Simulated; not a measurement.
Input:

Input:
```yaml
crystal:
  lattice:
    - [4.4343239543, -3.5506477399, 0.0]
    - [4.4343239543, 3.5506477399, 0.0]
    - [0.0, 0.0, 9.0169033189]
  atoms:
    - { symbol: Zr, position: [0.7041917451, 0.7041917451, 0.0] }
    - { symbol: Zr, position: [0.2958082549, 0.2958082549, 0.0] }
    - { symbol: Zr, position: [0.2958082549, 0.2958082549, 0.5] }
    - { symbol: Zr, position: [0.7041917451, 0.7041917451, 0.5] }
    - { symbol: Zr, position: [0.8588320877, 0.1411679123, 0.25] }
    - { symbol: Zr, position: [0.1411679123, 0.8588320877, 0.75] }
    - { symbol: Ga, position: [0.4192553062, 0.9964615132, 0.25] }
    - { symbol: Ga, position: [0.5807446938, 0.0035384868, 0.75] }
    - { symbol: Ga, position: [0.9964615132, 0.4192553062, 0.75] }
    - { symbol: Ga, position: [0.0035384868, 0.5807446938, 0.25] }
    - { symbol: Ga, position: [0.4783222791, 0.5216777209, 0.25] }
    - { symbol: Ga, position: [0.5216777209, 0.4783222791, 0.75] }
    - { symbol: Ga, position: [0.1822312791, 0.8177687209, 0.0511223187] }
    - { symbol: Ga, position: [0.8177687209, 0.1822312791, 0.9488776813] }
    - { symbol: Ga, position: [0.8177687209, 0.1822312791, 0.5511223187] }
    - { symbol: Ga, position: [0.1822312791, 0.8177687209, 0.4488776813] }
kpoints:
  mp_grid: { grid: [8, 8, 5] }
  band_path:
    path:
      - [[0.0, 0.0, 0.0], [0.5, 0.5, 0.0], [0.4102877561, 0.5897122439, 0.0]]  # Γ-Y-F_0
      - [[-0.4102877561, 0.4102877561, 0.0], [0.0, 0.0, 0.0], [0.0, 0.0, 0.5], [-0.4102877561, 0.4102877561, 0.5]]  # Δ_0-Γ-Z-B_0
      - [[0.4102877561, 0.5897122439, 0.5], [0.5, 0.5, 0.5], [0.5, 0.5, 0.0]]  # G_0-T-Y
      - [[0.0, 0.0, 0.0], [0.0, 0.5, 0.0], [0.0, 0.5, 0.5], [0.0, 0.0, 0.5], [0.5, 0.5, 0.5]]  # Γ-S-R-Z-T
    npoints: 5
hamiltonian:
  xc: r2scan
  pseudopotentials: { paw: { folder: ./paw }, kind: paw }
scf:
  n_extra_bands: 32
  convergence: { dr2_threshold: 0.0000000001 }
  occupations: { method: gaussian, width: 0.1 }
checkpoint: { write: metal.run }
output:
  forces: true
  stress: true
  eigenvalues: true
  cutoff_correction: 700 eV
  dos:
    e_range: [-15.0, 12.0]
    de: 0.05
    nscf_kmesh: { grid: [11, 11, 7] }
    projected: { site_lists: { cell: [Ga, Zr] } }
```

Output (shortened):

```
Pseudopotential: Zr, paw, valence charge 12
Pseudopotential: Ga, paw, valence charge 13
Functional definition: r2SCAN
Crystal: 16 atoms, lattice volume = 283.937 Å³
Basis set: ecut = 500 eV, 7217 PW (Γ), exchange–correlation on 180×180×288 points (64 copies of the dense FFT grid, shifted against one another)
Bands: 133, of which v1, the nominal top of the filled ones, is band 101 counted from 1 (100 counted from 0)
Symmetry: 8 space group operations
Space group: Cmcm (ITA 63), of the structure as read, at distance tolerance 6.6e-5 Å
k-points: 63 of 320
SCF iter   1: F=—  HF=-63084.219381 eV  |F-HF|=—  |Δ(HF+E_count)|=         —  Δρ=4.02e-2  dr2=7.81e0  dr2_τ=1.15e-1  ethr=3.10e-3  ⟨swp⟩=5.2  Hψ=26952  notcnv=0  defer=338
preconditioner: auto → Kerker (q_TF=auto, 2.578 Å⁻¹)
SCF iter   2: F=—  HF=-63083.658928 eV  |F-HF|=—  |Δ(HF+E_count)|=   5.60e-1  Δρ=2.52e-2  dr2=1.87e0  dr2_τ=3.88e-2  ethr=3.10e-3  ⟨swp⟩=2.0  Hψ=14948  notcnv=0  defer=1555
SCF iter   3: F=—  HF=-63083.853256 eV  |F-HF|=—  |Δ(HF+E_count)|=   1.94e-1  Δρ=1.16e-2  dr2=5.54e-1  dr2_τ=5.68e-3  ethr=9.23e-4  ⟨swp⟩=2.0  Hψ=12136  notcnv=0  defer=1555
SCF iter   4: F=—  HF=-63083.878663 eV  |F-HF|=—  |Δ(HF+E_count)|=   2.54e-2  Δρ=4.03e-3  dr2=3.02e-2  dr2_τ=2.58e-3  ethr=2.74e-4  ⟨swp⟩=2.0  Hψ=12136  notcnv=0  defer=1555
SCF iter   5: F=—  HF=-63083.882825 eV  |F-HF|=—  |Δ(HF+E_count)|=   4.16e-3  Δρ=1.11e-3  dr2=4.23e-3  dr2_τ=7.71e-4  ethr=1.49e-5  ⟨swp⟩=3.0  Hψ=13855  notcnv=0  defer=1555
SCF iter   6: F=—  HF=-63083.883223 eV  |F-HF|=—  |Δ(HF+E_count)|=   3.98e-4  Δρ=3.46e-4  dr2=3.59e-4  dr2_τ=2.10e-5  ethr=2.09e-6  ⟨swp⟩=2.0  Hψ=11795  notcnv=0  defer=1555
SCF iter   7: F=—  HF=-63083.883470 eV  |F-HF|=—  |Δ(HF+E_count)|=   2.47e-4  Δρ=1.62e-4  dr2=1.05e-4  dr2_τ=3.35e-6  ethr=1.78e-7  ⟨swp⟩=2.0  Hψ=11680  notcnv=0  defer=1555
SCF iter   8: F=—  HF=-63083.883480 eV  |F-HF|=—  |Δ(HF+E_count)|=   9.72e-6  Δρ=1.02e-4  dr2=2.52e-5  dr2_τ=4.48e-7  ethr=5.21e-8  ⟨swp⟩=2.0  Hψ=11682  notcnv=0  defer=1555
SCF iter  14: F=-63083.883462 eV  HF=-63083.883462 eV  |F-HF|=7.28e-11  |Δ(HF+E_count)|=  1.02e-10  Δρ=1.44e-7  dr2=6.61e-11  dr2_τ=7.52e-13  ethr=1.00e-12  ⟨swp⟩=10.3  Hψ=39593  notcnv=0
SCF 1 converged in 14 iterations: F = -63083.883462 eV  dr2 = 6.61e-11
NSCF: frozen V_eff on 59 k-points
NSCF: frozen V_eff on 144 k-points
SCF converged after 14 iterations
Free energy (F): -63083.883462 eV
Harris-Foulkes:  -63083.883462 eV  (|F-HF|=7.28e-11)
Internal energy: -63083.852322 eV  (E = F + TS)
E sigma→0 (E₀):  -63083.867892 eV
Entropy (-TS):   -0.031140 eV (-1.946 meV/atom)
Estimated correction to a cutoff of 700 eV: -0.026554 eV
Fermi energy:    13.579565 eV
--- Per-component energies (eV) ---
  E_band       = -601.668374
  E_kinetic    = 3017.020667
  E_local      = -15566.747735  (includes V_loc(G=0)·N_el)
  E_nonlocal   = -477.882868
  E_hartree    = 9440.597380
  E_xc         = -1477.590971
  E_vxc        = -1805.641624  (∫ρ·V_xc dr)
  E_paw        = -37928.569346  (= ΣΔE_a)
  E_vpaw       = -4753.998934  (= ΣTr[D̂ρ^β])
  E_aug_tail   = 0.000280  (compensation charges beyond the density's cutoff)
  E_vtau       = 104.386942  (kinetic-family band-sum trace: ∫τ·v_τ [+ j·A + Jᵃ·Aᵃ] dr)
  E_ewald      = -20083.160625
  E_core_change = -7.519104  (= ΣΔE_core)
  E_smearing   = -0.031140  (= −TS)
  E_closure    = 0.000000  (closes the sum)
  Σ components = -63083.883462   (vs F -63083.883462, Δ=0.00e0)
  [band-id]    e_kinetic+e_local+e_nonlocal+2·e_hartree+e_vxc+e_vpaw+e_augmentation_tail+e_vtau = -601.668513   (vs E_band -601.668374, Δ=-1.39e-4)
--- Forces (eV/Å), atoms counted from 1 ---
  atom   1  Zr     0.00017213     0.00000000     0.00000000
  atom   2  Zr    -0.00017213     0.00000000     0.00000000
  atom   3  Zr    -0.00017213     0.00000000     0.00000000
  atom   4  Zr     0.00017213     0.00000000     0.00000000
  atom   5  Zr     0.00000000     0.00009349     0.00000000
  atom   6  Zr     0.00000000    -0.00009349     0.00000000
  atom   7  Ga     0.00007615     0.00008382     0.00000000
  atom   8  Ga    -0.00007615    -0.00008382     0.00000000
  atom   9  Ga     0.00007615    -0.00008382     0.00000000
  atom  10  Ga    -0.00007615     0.00008382     0.00000000
  atom  11  Ga     0.00000000     0.00025861     0.00000000
  atom  12  Ga     0.00000000    -0.00025861     0.00000000
  atom  13  Ga     0.00000000    -0.00002639     0.00027362
  atom  14  Ga     0.00000000     0.00002639    -0.00027362
  atom  15  Ga     0.00000000     0.00002639     0.00027362
  atom  16  Ga     0.00000000    -0.00002639    -0.00027362
  max |Σ_I F_I| component: 6.88e-18 eV/Å
--- Stress (GPa, compression-positive) ---
        0.000969       0.000000       0.000000
        0.000000       0.000408       0.000000
        0.000000       0.000000       0.000438
  P = ⅓ Tr σ = 0.0006 GPa (0.006 kbar)
--- Band table (eV; the first three rows and the last of 63) ---
  k-point 0: bands = ["-37.2797", "-37.2786", "-37.2630", "-37.2626", "-36.8351", "-36.8349", "-14.6932", "-14.6867", "-14.6767", "-14.6731", "-14.6468", "-14.6329", "-14.6265", "-14.6252", "-14.5547", "-14.5388", "-14.5188", "-14.5159", "-14.2378", …
  k-point 1: bands = ["-37.2796", "-37.2787", "-37.2630", "-37.2626", "-36.8350", "-36.8349", "-14.6914", "-14.6858", "-14.6777", "-14.6752", "-14.6449", "-14.6321", "-14.6275", "-14.6270", "-14.5530", "-14.5402", "-14.5185", "-14.5162", "-14.2373", …
  k-point 2: bands = ["-37.2793", "-37.2790", "-37.2628", "-37.2627", "-36.8350", "-36.8350", "-14.6866", "-14.6833", "-14.6804", "-14.6802", "-14.6397", "-14.6331", "-14.6302", "-14.6283", "-14.5488", "-14.5439", "-14.5177", "-14.5169", "-14.2357", …
  k-point 62: bands = ["-37.2733", "-37.2731", "-37.2686", "-37.2684", "-36.8351", "-36.8350", "-14.7014", "-14.6973", "-14.6816", "-14.6693", "-14.6570", "-14.6517", "-14.6437", "-14.6391", "-14.5364", "-14.5336", "-14.5067", "-14.5063", "-14.2378", …
```

Cost: roughly 20 core-minutes on shared cores.

The first step of the workflow began from a Materials Project structure, measured or hypothetical; the Crystallography Open Database copy checked does not list it. Its standing as an ambient phase is unchecked. Symmetry was held in the r²SCAN relaxation; whether a distortion lowers the energy is not shown. No spin polarisation was allowed. Spin–orbit coupling is left out wherever it is not named.

Potentials: the earlier of the program's two PAW sets. The files were generated under PBE; for other functionals the program regenerates the frozen cores, and for LDA and PBEsol the local potential too.

The program is a plane-wave DFT code.
